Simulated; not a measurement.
# Two-dimensional MoH₂, first-principles data

MoH₂:
```
CELL_PARAMETERS angstrom
      2.74014     0.00000     0.00000
     -1.37007     2.37303     0.00000
      0.00000     0.00000    31.00000
ATOMIC_POSITIONS crystal
  H  0.33333 0.66667 0.46367
  Mo 0.00000 0.00000 0.50000
  H  0.66667 0.33333 0.53633
```
Free-standing layer in the xy plane with vacuum along z and no interaction between images.

Method: r²SCAN+D4 (plane waves, PAW). Lattice and atoms are relaxed at this level; other levels are named.

### Structure

| Quantity | Value |
|---|---|
| In-plane lattice | a = 2.740 Å |
| Distance between the outermost nuclei | 2.25 Å |

### Electronic structure

| Property | Result |
|---|---|
| Electronic character | metallic |
| Work function | 4.78 eV |
| Gap with spin–orbit coupling | none |

Space group P-3m1 (1T). The layer was typed in or built on a layer type; whether it exists free-standing was not checked. The cell was relaxed with r²SCAN+D4 under the symmetry of its start; whether a distortion lowers the energy is not shown. No spin polarisation was allowed. Spin–orbit coupling is left out wherever it is not named.

Potentials: the later of the program's two PAW sets.
